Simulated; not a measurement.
Input file for the program:

Input:
```yaml
crystal:
  lattice:
    - [-2.0229171692, 2.0229171692, 4.9259064207]
    - [2.0229171692, -2.0229171692, 4.9259064207]
    - [2.0229171692, 2.0229171692, -4.9259064207]
  atoms:
    - { symbol: Ca, position: [0.0, 0.0, 0.0] }
    - { symbol: P, position: [0.6344082721, 0.6344082721, 0.0] }
    - { symbol: P, position: [0.3655917279, 0.3655917279, 0.0] }
    - { symbol: Ru, position: [0.75, 0.25, 0.5] }
    - { symbol: Ru, position: [0.25, 0.75, 0.5] }
kpoints:
  mp_grid: { grid: [14, 14, 14] }
hamiltonian:
  xc: r2scan
  pseudopotentials: { kind: paw }
scf:
  occupations: { method: gaussian, width: 0.05 }
relax:
  f_tol: 0.01
  max_steps: 60
  cell: { stress_tol: 0.015 }
output: { eigenvalues: true }
```

Output (shortened):

```
Pseudopotential: Ca, paw, valence charge 10
Pseudopotential: P, paw, valence charge 5
Pseudopotential: Ru, paw, valence charge 16
Functional definition: r2SCAN
Crystal: 5 atoms, lattice volume = 80.631 Å³
Basis set: ecut = 500 eV, 2065 PW (Γ), exchange–correlation on 180×180×180 points (64 copies of the dense FFT grid, shifted against one another)
Bands: 32, of which v1, the nominal top of the filled ones, is band 26 counted from 1 (25 counted from 0)
Symmetry: 16 space group operations
Space group: I4/mmm (ITA 139), of the structure as read, at distance tolerance 4.3e-5 Å
k-points: 244 of 2744
SCF iter   1: F=—  HF=-15126.490769 eV  |F-HF|=—  |Δ(HF+E_count)|=         —  Δρ=9.21e-3  dr2=9.56e-2  dr2_τ=5.23e-2  ethr=1.77e-3  ⟨swp⟩=8.5  Hψ=38731  notcnv=0  defer=6
preconditioner: auto → Kerker (q_TF=auto, 2.536 Å⁻¹)
SCF iter   2: F=—  HF=-15126.561046 eV  |F-HF|=—  |Δ(HF+E_count)|=   7.03e-2  Δρ=4.84e-3  dr2=1.82e-2  dr2_τ=1.75e-3  ethr=1.84e-4  ⟨swp⟩=3.0  Hψ=14493  notcnv=0  defer=375
SCF iter   3: F=—  HF=-15126.559191 eV  |F-HF|=—  |Δ(HF+E_count)|=   1.86e-3  Δρ=1.61e-3  dr2=3.79e-3  dr2_τ=1.75e-4  ethr=3.49e-5  ⟨swp⟩=2.9  Hψ=13494  notcnv=0  defer=375
SCF iter   4: F=—  HF=-15126.558665 eV  |F-HF|=—  |Δ(HF+E_count)|=   5.27e-4  Δρ=4.72e-4  dr2=3.20e-4  dr2_τ=1.49e-5  ethr=7.29e-6  ⟨swp⟩=2.3  Hψ=10235  notcnv=0  defer=375
SCF iter   5: F=—  HF=-15126.558643 eV  |F-HF|=—  |Δ(HF+E_count)|=   2.19e-5  Δρ=1.01e-4  dr2=1.20e-5  dr2_τ=9.61e-7  ethr=6.16e-7  ⟨swp⟩=2.0  Hψ=10315  notcnv=0  defer=375
SCF iter   6: F=—  HF=-15126.558743 eV  |F-HF|=—  |Δ(HF+E_count)|=   1.01e-4  Δρ=2.27e-5  dr2=4.78e-7  dr2_τ=6.93e-8  ethr=2.31e-8  ⟨swp⟩=2.0  Hψ=13404  notcnv=0  defer=375
SCF iter   7: F=-15126.558743 eV  HF=-15126.558743 eV  |F-HF|=2.56e-8  |Δ(HF+E_count)|=   7.61e-8  Δρ=6.98e-6  dr2=7.81e-8  dr2_τ=4.21e-9  ethr=1.92e-10  ⟨swp⟩=11.5  Hψ=39843  notcnv=0
SCF 1 converged in 7 iterations: F = -15126.558743 eV  dr2 = 7.81e-8
relax step   1: F+E_penalty+E_count = -15126.55874345 eV  Δ(F+E_penalty+E_count) = +0.000e0 eV  max|allowed force component| = 4.577e-4 eV/Å  Δτ_max = 0.0000 Å  P = +0.017 GPa  Ω = 80.631 Å³  (7 SCF iters, dr2 threshold 1.00e-7 eV, accepted)
Crystal: 5 atoms, lattice volume = 80.647 Å³
iter 1 solved again at ethr=9.78e-9 eV; its pass at ethr=3.10e-3 eV (dr2=5.08e-6 eV) is discarded
SCF iter   1: F=—  HF=-15126.558731 eV  |F-HF|=—  |Δ(HF+E_count)|=         —  Δρ=6.55e-5  dr2=5.32e-6  dr2_τ=1.78e-5  ethr=9.78e-9  ⟨swp⟩=3.0  Hψ=41632  notcnv=0
preconditioner: auto → Kerker (q_TF=auto, 2.536 Å⁻¹)
SCF iter   2: F=—  HF=-15126.558748 eV  |F-HF|=—  |Δ(HF+E_count)|=   1.64e-5  Δρ=2.75e-5  dr2=8.69e-7  dr2_τ=7.16e-8  ethr=9.78e-9  ⟨swp⟩=2.0  Hψ=12689  notcnv=0
SCF iter   3: F=—  HF=-15126.558748 eV  |F-HF|=—  |Δ(HF+E_count)|=   4.07e-8  Δρ=1.19e-5  dr2=2.78e-7  dr2_τ=7.97e-9  ethr=1.67e-9  ⟨swp⟩=2.0  Hψ=10141  notcnv=0
SCF iter   4: F=—  HF=-15126.558748 eV  |F-HF|=—  |Δ(HF+E_count)|=   3.50e-8  Δρ=3.71e-6  dr2=1.77e-8  dr2_τ=6.46e-10  ethr=5.35e-10  ⟨swp⟩=2.0  Hψ=10871  notcnv=0
SCF iter   5: F=-15126.558748 eV  HF=-15126.558748 eV  |F-HF|=3.86e-10  |Δ(HF+E_count)|=  3.64e-12  Δρ=1.15e-6  dr2=1.40e-9  dr2_τ=9.76e-11  ethr=2.15e-11  ⟨swp⟩=6.0  Hψ=30467  notcnv=0
SCF 2 converged in 5 iterations: F = -15126.558748 eV  dr2 = 1.40e-9
relax step   2: F+E_penalty+E_count = -15126.55874757 eV  Δ(F+E_penalty+E_count) = -4.121e-6 eV  max|allowed force component| = 7.023e-3 eV/Å  Δτ_max = 0.0000 Å  P = +0.008 GPa  Ω = 80.647 Å³  energy of the carried Pulay correction = -3.798e-6 eV  (5 SCF …
Crystal: 5 atoms, lattice volume = 80.647 Å³
iter 1 solved again at ethr=1.77e-7 eV; its pass at ethr=3.10e-3 eV (dr2=9.18e-5 eV) is discarded
SCF iter   1: F=—  HF=-15126.558649 eV  |F-HF|=—  |Δ(HF+E_count)|=         —  Δρ=1.57e-6  dr2=1.43e-9  dr2_τ=1.29e-9  ethr=1.77e-7  ⟨swp⟩=4.0  Hψ=62190  notcnv=0
preconditioner: auto → Kerker (q_TF=auto, 2.536 Å⁻¹)
SCF iter   2: F=—  HF=-15126.558751 eV  |F-HF|=—  |Δ(HF+E_count)|=   1.02e-4  Δρ=8.94e-7  dr2=6.99e-10  dr2_τ=9.58e-11  ethr=2.75e-12  ⟨swp⟩=4.1  Hψ=21134  notcnv=0
SCF iter   3: F=—  HF=-15126.558751 eV  |F-HF|=—  |Δ(HF+E_count)|=  1.86e-10  Δρ=4.56e-7  dr2=2.06e-10  dr2_τ=2.83e-11  ethr=1.34e-12  ⟨swp⟩=2.0  Hψ=10462  notcnv=0
SCF iter   4: F=—  HF=-15126.558751 eV  |F-HF|=—  |Δ(HF+E_count)|=  7.28e-12  Δρ=1.97e-7  dr2=5.71e-11  dr2_τ=4.57e-12  ethr=1.00e-12  ⟨swp⟩=1.0  Hψ=7820  notcnv=0
SCF iter   5: F=—  HF=-15126.558751 eV  |F-HF|=—  |Δ(HF+E_count)|=  1.82e-12  Δρ=9.65e-8  dr2=5.85e-12  dr2_τ=7.78e-13  ethr=1.00e-12  ⟨swp⟩=1.1  Hψ=7826  notcnv=0
SCF iter   6: F=-15126.558751 eV  HF=-15126.558751 eV  |F-HF|=9.09e-12  |Δ(HF+E_count)|=  1.82e-12  Δρ=2.36e-8  dr2=4.68e-13  dr2_τ=5.46e-14  ethr=1.00e-12  ⟨swp⟩=7.4  Hψ=37378  notcnv=0
SCF 3 converged in 6 iterations: F = -15126.558751 eV  dr2 = 4.68e-13
relax step   3: F+E_penalty+E_count = -15126.55875145 eV  Δ(F+E_penalty+E_count) = -3.875e-6 eV  max|allowed force component| = 7.017e-3 eV/Å  Δτ_max = 0.0000 Å  P = +0.008 GPa  Ω = 80.647 Å³  stress off target by 1.12e-2 GPa  SCF on the basis re-selected at …
basis re-selected at this cell: Δ(F+E_penalty+E_count) = -3.875e-6 eV, ΔP = +0.000 GPa vs the last step
the relaxation is at rest under the 16 symmetry operations that the run kept from its start: a minimum is not shown …
SCF converged after 6 iterations
Stability not checked: this state was not tested for a lower state beside it, because too few of the mixer's solves of this state at the end of the SCF gave a …
Free energy (F): -15126.558751 eV
Harris-Foulkes:  -15126.558751 eV  (|F-HF|=9.09e-12)
Internal energy: -15126.556879 eV  (E = F + TS)
E sigma→0 (E₀):  -15126.557815 eV
Entropy (-TS):   -0.001872 eV (-0.374 meV/atom)
Fermi energy:    14.777525 eV
--- Per-component energies (eV) ---
  E_band       = -419.251450
  E_kinetic    = 1462.099462
  E_local      = -4832.292083  (includes V_loc(G=0)·N_el)
  E_nonlocal   = 816.080097
  E_hartree    = 1741.006952
  E_xc         = -627.421424
  E_vxc        = -866.586560  (∫ρ·V_xc dr)
  E_paw        = -8975.027572  (= ΣΔE_a)
  E_vpaw       = -536.582668  (= ΣTr[D̂ρ^β])
  E_aug_tail   = 0.000169  (compensation charges beyond the density's cutoff)
  E_vtau       = 56.016264  (kinetic-family band-sum trace: ∫τ·v_τ [+ j·A + Jᵃ·Aᵃ] dr)
  E_ewald      = -4709.978219
  E_core_change = -1.024261  (= ΣΔE_core)
  E_smearing   = -0.001872  (= −TS)
  E_closure    = 0.000000  (closes the sum)
  Σ components = -15126.558751   (vs F -15126.558751, Δ=0.00e0)
  [band-id]    e_kinetic+e_local+e_nonlocal+2·e_hartree+e_vxc+e_vpaw+e_augmentation_tail+e_vtau = -419.251416   (vs E_band -419.251450, Δ=3.42e-5)
--- Forces (eV/Å), atoms counted from 1 ---
  atom   1  Ca     0.00000000     0.00000000     0.00000000
  atom   2  P      0.00000000     0.00000000     0.00701727
  atom   3  P      0.00000000     0.00000000    -0.00701727
  atom   4  Ru     0.00000000     0.00000000     0.00000000
  atom   5  Ru     0.00000000     0.00000000     0.00000000
  max |Σ_I F_I| component: 3.47e-17 eV/Å
--- Stress (GPa, compression-positive) ---
        0.011189       0.000000       0.000000
        0.000000       0.011189       0.000000
        0.000000       0.000000       0.002121
  P = ⅓ Tr σ = 0.0082 GPa (0.082 kbar)
--- Band table (eV; the first three rows and the last of 244) ---
  k-point 0: bands = ["-60.0789", "-60.0160", "-29.5934", "-29.5934", "-29.2792", "-29.2792", "-29.2399", "-29.1571", "-27.8435", "-8.0203", "-8.0203", "-7.9953", "1.0018", "3.2724", "7.3884", "8.9238", "8.9238", "9.9304", "10.2791", "11.0890", "11.0890", …
  k-point 1: bands = ["-60.0773", "-60.0175", "-29.5961", "-29.5765", "-29.2978", "-29.2774", "-29.2377", "-29.1590", "-27.8430", "-8.0246", "-8.0230", "-7.9947", "1.0737", "3.2990", "7.4680", "8.8073", "8.9794", "10.0410", "10.2043", "10.9463", "11.2188", …
  k-point 2: bands = ["-60.0729", "-60.0219", "-29.6034", "-29.5287", "-29.3498", "-29.2726", "-29.2317", "-29.1645", "-27.8418", "-8.0359", "-8.0304", "-7.9930", "1.2733", "3.3722", "7.6607", "8.5926", "9.1349", "10.0889", "10.3071", "10.5180", "11.4887", …
  k-point 243: bands = ["-60.0789", "-60.0160", "-29.5935", "-29.5935", "-29.2792", "-29.2792", "-29.2449", "-29.1568", "-27.8377", "-8.0182", "-8.0182", "-8.0134", "1.9280", "2.1356", "7.4328", "9.1348", "9.1348", "9.9652", "10.2335", "10.5564", "10.5564", …
--- Relaxed structure (2 steps of the walk, 2 accepted, 1 SCFs on fresh bases) ---
  F+E_penalty+E_count = -15126.55875145 eV   max|allowed force component| = 7.017e-3 eV/Å   (the final SCF, on the basis selected at the relaxed cell)
  cell:  # Å, volume = 80.6466 Å³
    - [-2.0226221201114534, 2.0226221201114534, 4.928296233675294]
    - [2.0226221201114534, -2.0226221201114534, 4.928296233675294]
    - [2.0226221201114534, 2.0226221201114534, -4.928296233675294]
  atoms:
    - { symbol: Ca, position: [0.0, 0.0, 0.0] }
    - { symbol: P, position: [0.6344033606653857, 0.6344033606653857, 0.0] }
    - { symbol: P, position: [0.3655966393346142, 0.3655966393346142, 0.0] }
    - { symbol: Ru, position: [0.75, 0.2499999999999999, 0.5000000000000001] }
    - { symbol: Ru, position: [0.2499999999999999, 0.75, 0.5000000000000001] }
```

Cost: very roughly 4 core-minutes on shared cores.

The workflow started from a Materials Project entry (that database holds measured and hypothetical structures alike); the Crystallography Open Database copy checked does not list it. Whether it is the stable phase at ambient conditions was not checked. The r²SCAN relaxation kept the symmetry of its start; its stability against distortions is not shown here. No spin polarisation was allowed. Scalar-relativistic: spin–orbit coupling is off unless named, which matters more the heavier the elements.

Potentials: the later of the program's two PAW sets.

The program is a plane-wave DFT code.
